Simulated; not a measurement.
In the unnamed program at the r²SCAN level (PAW), ZnS in the trigonal phase (P3m1; Pearson symbol hP36) relaxes to a = 3.810 Å, c = 56.049 Å. Zn on 1a has 4 nearest neighbours from 2.33 Å (tetrahedral); Zn on 1b has 4 nearest neighbours from 2.33 Å (tetrahedral); Zn on 1a has 4 nearest neighbours from 2.33 Å (tetrahedral); Zn on 1c has 4 nearest neighbours from 2.33 Å (tetrahedral). Against the elements it lies at -0.98 eV/atom, with no fitted shifts.

The Kohn–Sham gap is 2.72 eV (direct). The valence maximum lies at Γ and the conduction minimum at Γ. HSE06 on the same cell gives 3.39 eV. The electron mass is 0.19 mₑ (isotropic).

An equation-of-state fit gives a bulk modulus of 78.5 GPa. Bader charges are Zn +0.96 to +0.97, S -0.97 to -0.96 e.

The workflow started from a Materials Project entry (that database holds measured and hypothetical structures alike); the Crystallography Open Database files this formula in space group No. 156, but the cells were not matched. It is not the phase usual at ambient conditions (space group No. 186, 216). The cell was relaxed with r²SCAN under the symmetry of its start; whether a distortion lowers the energy is not shown. The references are the lowest solids computed at this level, not always the standard phases.

Potentials: the later of the program's two PAW sets.
